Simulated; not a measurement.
ZnF₂:
```xyz
6
Lattice="4.7405 0.0000 0.0000 0.0000 4.7405 0.0000 0.0000 0.0000 3.1422" Properties=species:S:1:pos:R:3 pbc="T T T"
Zn     0.0000     0.0000     0.0000
Zn     2.3703     2.3703     1.5711
F      1.4415     1.4415     0.0000
F      0.9288     3.8118     1.5711
F      3.2990     3.2990     0.0000
F      3.8118     0.9288     1.5711
```

Relaxed with HSE06.

Give charges and volumes of the independent atoms from Bader basins, plane-wave PAW HSE06.



```tsv
atom	Bader charge (e)	Bader volume (Å³)
Zn1	+1.55	8.6
F3	-0.77	13.3
```

Space group P4_2/mnm (rutile). The cell was relaxed with HSE06 under the symmetry of its start.

Potentials: the later of the program's two PAW sets.
